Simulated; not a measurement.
AlN (wurtzite, P6_3mc) at seven volumes, PBE in a plane-wave PAW code, shape and atoms relaxed at each. One row is withheld.

| V (Å³/atom) | P (GPa) | gap on the k-mesh (eV) |
|---|---|---|
| 9.683 | 21.82 | 4.82 |
| 10.002 | 13.46 | 4.55 |
| 10.321 | 6.25 | 4.30 |
| 10.641 | 0.00 | 4.04 |
| 10.960 | -5.39 | 3.79 |
| 11.279 | ? | ? |
| 11.598 | -14.05 | 3.33 |

Problem. Fit the shown pressures and predict the withheld one.

Solution. P = (3/2)B₀(x^(7/2) − x^(5/2))[1 + (3/4)(B′ − 4)(x − 1)] with x = (V₀/V)^(2/3). Least squares on the six rows gives V₀ = 10.641 Å³/atom, B₀ = 193 GPa, B′ = 3.87. At V = 11.279, x = 0.9619 and P = -10.04 GPa. The run itself gave -10.04 GPa.

Problem. Do the same for the gap.

Solution. A parabola in y = ln(V/V₀) gives E_g = 4.04 + (-8.3)y + (0)y² eV; at y = 0.0582 that is 3.56 eV. The run gave 3.56 eV.

The PBE relaxation kept the symmetry of its start.

Potentials: the earlier of the program's two PAW sets.
